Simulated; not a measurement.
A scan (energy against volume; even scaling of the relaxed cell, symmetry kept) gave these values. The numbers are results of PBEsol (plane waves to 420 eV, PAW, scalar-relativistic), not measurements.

The bulk modulus B₀ (third-order Birch-Murnaghan fit) is 59.8 GPa and the pressure derivative B₀′ (fit) is 4.2. The equilibrium volume of the fit comes out as 25.71 Å³/atom.

Task: Of these crystals, all scanned alike, which one is it?
(A) Hf₃N₄ (space group Fd-3m)
(B) Os (fcc, Cu type)
(C) Nb₄GaSe₈ (space group F-43m)
(D) PbS (rock salt)

Result: D, PbS (rock salt). The others have, for the bulk modulus: Os 423 GPa, Nb4GaSe8 77.4 GPa, Hf3N4 227 GPa

All were relaxed with their symmetry unable to fall. Hf3N4 is run without spin polarisation. Nb4GaSe8 is run without spin polarisation. Os is run without spin polarisation. Spin-orbit coupling is left out. The relaxation of PbS began in Pnma and ended in this group. Bulk Os is hcp (space group No. 194) at ambient conditions, not fcc as run here. This structure of Hf3N4 comes from the Materials Project and wasn't matched to a measured cell, so whether it has been observed is unchecked; the measured ambient cells at hand have space group No. 220.

(Under strain, the slope of the energy per volume gives the stress and its curvature an elastic modulus.)
